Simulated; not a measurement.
hypothetical Ta2N (anti-CdI2 type)

```
Ta2N
1.0
    3.07492     0.00000     0.00000
   -1.53746     2.66296     0.00000
    0.00000     0.00000     4.85092
N Ta
1 2
Direct
  0.00000   0.00000   0.00000
  0.33333   0.66667   0.25616
  0.66667   0.33333   0.74384
```

Grid over V/V₀ and (c/a)/(c/a)₀, subscript 0 meaning the relaxed cell; the conventional c axis lies along z; no internal relaxation.

Method: PBE-D3(BJ) (plane waves to 420 eV, PAW, scalar-relativistic). k mesh 17×17×10 (Γ-centred), Fermi-Dirac smearing 0.05 eV. Compression counts positive. As the atoms are clamped, bonds stretch with the cell, which overstates the energy of the strained cells and can shift σzz either way. With partly filled bands, the response to shear is sensitive to the k mesh, so small differences along c/a are uncertain. Spin-orbit coupling is left out, though Ta is heavy. Ta2N is run without spin polarisation. Ta2N was placed on the CdI2 prototype; in this space group it isn't among the measured cells at hand, so it is a hypothetical phase, unless it forms under other conditions. Ta2N was relaxed with its symmetry unable to fall.

```csv
σzz (GPa),V/V₀ = 0.920,V/V₀ = 0.960,V/V₀ = 1.000,V/V₀ = 1.040,V/V₀ = 1.080
(c/a)/(c/a)₀ = 0.960,37.8,20.7,6.7,-4.7,?
(c/a)/(c/a)₀ = 0.980,33.6,16.8,3.2,-7.9,-17.0
(c/a)/(c/a)₀ = 1.000,29.8,13.3,0.0,-10.8,-19.6
(c/a)/(c/a)₀ = 1.020,26.5,10.4,-2.7,-13.2,-21.7
(c/a)/(c/a)₀ = 1.040,23.6,7.7,?,-15.4,-23.6
```

Problem. Fill in the missing entries.

Solution. 
- (c/a)/(c/a)₀ = 0.960, V/V₀ = 1.080: -14.0
- (c/a)/(c/a)₀ = 1.040, V/V₀ = 1.000: -5.1

(Under strain, the slope of the energy per volume gives the stress and its curvature an elastic modulus.)
